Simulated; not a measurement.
# Property card for CaTiO₃

CaTiO$_{3}$:
```
CaTiO3
1.0
    2.70427     1.56131     4.37646
   -2.70427     1.56131     4.37646
    0.00000    -3.12262     4.37646
Ca Ti O
2 2 6
Direct
  0.25000   0.25000   0.25000
  0.75000   0.75000   0.75000
  0.00000   0.00000   0.00000
  0.50000   0.50000   0.50000
  0.82089   0.67911   0.25000
  0.25000   0.82089   0.67911
  0.67911   0.25000   0.82089
  0.17911   0.32089   0.75000
  0.75000   0.17911   0.32089
  0.32089   0.75000   0.17911
```

Space group R-3c (No. 167); conventional cell a = b = 5.4085 Å, c = 13.1294 Å, α = β = 90.00°, γ = 120.00°.

Method: DFT-PBEsol with PAW potentials. The cell and atoms are relaxed at this level. Other levels are named where they apply.

### Cell and energy

```
Quantity                                                      Result
-----------------------------------------------------  -------------
Volume per atom                                             11.09 Å³
Density                                                   4.07 g/cm³
Formation energy from the elements (no fitted shifts)  -3.19 eV/atom
```

### Electronic structure

```
Property                                                                          Result
------------------------------------------------  --------------------------------------
Band gap                                                                2.35 eV (direct)
Valence-band maximum                                                                at Γ
Conduction-band minimum                                                             at Γ
Electron effective mass, band 1 of 2 at the edge          1.0 along x, 0.57 along z (mₑ)
Electron effective mass, band 2 of 2 at the edge         0.66 along x, 0.57 along z (mₑ)
Hole effective mass                               0.41, 0.89, 0.89 mₑ (principal values)
HSE06 gap on the PBEsol cell                                                     3.91 eV
```

### Magnetism

```
Item                                               Value
--------------  ----------------------------------------
Magnetic order  non-magnetic (starting moments vanished)
```

### Mechanics

```
Quantity                              Value
----------------------------------  -------
Bulk modulus (Birch–Murnaghan fit)  187 GPa
Pressure derivative B′                  4.1
```

### Dielectric response

```
Item                                                              Value
----------------------------------------  -----------------------------
Electronic dielectric constant ε∞ (DFPT)      6.31 (xx = yy), 6.23 (zz)
Born charges (a third of the trace)       Ca +2.47, Ti +7.05, O -3.17 e
```

### Phonons

```
Property                                                                       Value
--------------------------------------------------  --------------------------------
Highest zone-centre frequency (without LO–TO term)                          822 cm⁻¹
Zone-centre stability                               unstable, softest mode 125i cm⁻¹
Dynamical stability on the path                          unstable, down to 125i cm⁻¹
```

The start of the workflow was typed in or built on a structure type; neither database checked (COD, Materials Project) lists it. COD files the formula under space group No. 11, 62, 65, 140, 221. Whether it is the stable phase at ambient conditions was not checked. The cell was relaxed with PBEsol under the symmetry of its start. The workflow began spin-polarised and lost its moments. The references are the lowest solids computed at this level, not always the standard phases (solids in place of the gases).

Potentials: the earlier of the program's two PAW sets. The files were generated under PBE; for other functionals the program regenerates the frozen cores, and for LDA and PBEsol the local potential too.
